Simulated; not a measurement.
## A plane-wave run on V3Ga

Input file of the program:

```yaml
crystal:
  lattice:
    - [4.81627, 0.0, 0.0]
    - [0.0, 4.81627, 0.0]
    - [0.0, 0.0, 4.81627]
  atoms:
    - { symbol: V, position: [0.25, 0.0, 0.5] }
    - { symbol: V, position: [0.5, 0.75, 0.0] }
    - { symbol: V, position: [0.75, 0.0, 0.5] }
    - { symbol: V, position: [0.5, 0.25, 0.0] }
    - { symbol: V, position: [0.0, 0.5, 0.75] }
    - { symbol: V, position: [0.0, 0.5, 0.25] }
    - { symbol: Ga, position: [0.0, 0.0, 0.0] }
    - { symbol: Ga, position: [0.5, 0.5, 0.5] }
  symmetry: { tolerance: 0.0003 }
kpoints:
  mp_grid: { grid: [7, 7, 7], shift: [0, 0, 0] }
  band_path:
    path:
      - [0.0, 0.0, 0.0]
      - [0.0, 0.5, 0.0]
      - [0.5, 0.5, 0.0]
      - [0.0, 0.0, 0.0]
      - [0.5, 0.5, 0.5]
      - [0.0, 0.5, 0.0]
      - [0.5, 0.5, 0.5]
      - [0.5, 0.5, 0.0]
    npoints: 8
magnetization:
  spin_polarized: false
scf:
  occupations: { method: fermi_dirac }
  lower_state_search: "off"
  max_iter: 200
hamiltonian:
  pseudopotentials: { kind: paw }
  xc: pbesol
basis:
  ecutwfc: 420
  fft_grid_basis: typed
output:
  forces: true
  stress: true
  eigenvalues: true
  bader: true
  populations: true
  elf: true
  write_potential: true
  volumetric_format: npy
  dos:
    e_range: [-12, 8]
    de: 0.05
    projected: { site_lists: { Ga: [Ga], V: [V] } }
checkpoint:
  read: saved_state
```

The run starts from an earlier solution of this cell. 

Parts of the output:

```
SCF iter   1: F=—  Δρ=2.27e-3  dr2=3.59e-3
SCF iter   2: F=—  Δρ=9.19e-4  dr2=7.04e-4
SCF iter   3: F=—  Δρ=2.32e-4  dr2=4.80e-5
SCF iter   4: F=—  Δρ=1.07e-4  dr2=6.40e-6
SCF iter   5: F=—  Δρ=2.78e-5  dr2=4.35e-7
SCF iter   6: F=-24799.8160 eV  Δρ=8.27e-6  dr2=3.84e-8
Free energy (F): -24799.8160 eV
Harris-Foulkes:  -24799.8160 eV  (|F-HF|=1.18e-8)
Internal energy: -24799.3569 eV  (E = F + TS)
E sigma→0 (E₀):  -24799.5865 eV
Entropy (-TS):   -0.4591 eV (-57.383 meV/atom)
Fermi energy:    15.2196 eV
--- Per-component energies (eV) ---
  E_band       = -892.0355
  E_kinetic    = 2248.6258
  E_local      = -8697.3406  (includes V_loc(G=0)·N_el)
  E_nonlocal   = 584.4528
  E_hartree    = 4038.7288
  E_xc         = -915.4560
  E_vxc        = -1107.2665  (∫ρ·V_xc dr)
  E_paw        = -10412.4835  (= ΣΔE_a)
  E_vpaw       = -1997.9584  (= ΣTr[D̂ρ^β])
  E_aug_tail   = 0.0014  (compensation charges beyond the density's cutoff)
  E_ewald      = -11648.5097
  E_core_change = 2.6240  (= ΣΔE_core)
  E_smearing   = -0.4591  (= −TS)
--- Stress (GPa, compression-positive) ---
       -9.4314       0.0000       0.0000
        0.0000      -9.4314       0.0000
        0.0000       0.0000      -9.4314
  P = ⅓ Tr σ = -9.4314 GPa (-94.314 kbar)
--- Löwdin populations: 8 sites ---
  site symbol       q [e]
     0      V     12.5395
     1      V     12.5395
     2      V     12.5395
     3      V     12.5395
     4      V     12.5395
     5      V     12.5395
     6     Ga     14.0618
     7     Ga     14.0618
  spilling = 0.0061 (of n_electrons = 104.0000)
--- Bader charges: 8 sites ---
  site symbol  charge [e]  shift [e]
     0      V      0.3248     0.0022
     1      V      0.3247     0.0022
     2      V      0.3247     0.0022
     3      V      0.3248     0.0022
     4      V      0.3248     0.0022
     5      V      0.3248     0.0022
     6     Ga     -0.9743     0.0067
     7     Ga     -0.9743     0.0067
```

Origin: a known structure type with other elements, at an estimated volume, so it need not be a known compound. Caveats: no spin polarisation, so a magnetic state may lie lower.

The run behind this (8 atoms in its input) took 75 s on one thread (processor not recorded). The program was a development build.
